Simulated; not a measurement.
Question: Free-standing sheets of CoCl2, 1T layer and MoS2, 1H layer are relaxed with plane-wave PAW r²SCAN+D4. Aligned at the vacuum level, what band offsets and what type of junction result?

Answer: CoCl2: VBM -6.89, CBM -5.34 eV; MoS2: VBM -6.12, CBM -4.38 eV. Valence offset 0.76 eV (MoS2 higher), conduction offset 0.96 eV (CoCl2 lower): type II (staggered).

Mismatch of the primitive lattice constants: 3.534 against 3.174 Å, 11.3 %.

Natural alignment of Kohn–Sham levels: no interface dipole, strain or quasiparticle shift.

Spin orders computed, not proven ground states: CoCl2, 1T layer ferromagnetic. All cells were relaxed under the symmetry of their starts (and spin orders); stability against distortions was not tested throughout. Rows with no word on spin ran without spin polarisation. Spin–orbit coupling is left out wherever it is not named.

Potentials: the later of the program's two PAW sets.

Edges and masses are those of Kohn–Sham bands, whose gap is no quasiparticle gap.
